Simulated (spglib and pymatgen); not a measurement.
Space group Fm-3m (No. 225); a = b = c = 5.940 Å, α = β = γ = 90.00°

```tsv
atom	site	symmetry	x	y	z
Ca	4a	m-3m	0.0000	0.0000	0.0000
Se	4b	m-3m	0.5000	0.5000	0.5000
```

Q: Do the factor-group analysis of the Γ-point phonons.

A: Point group m-3m, 2 atoms in the primitive cell, 6 modes. Γ = 2T1u. Acoustic: T1u. IR active: T1u. Raman active: none. Silent: none. (Labels as in phonopy's character tables, standard setting.)

The structure is the DFT-relaxed one (GGA, GGA+U or r2SCAN) of Materials Project entry mp-1415. Worked out with spglib and pymatgen to 0.01 Å.
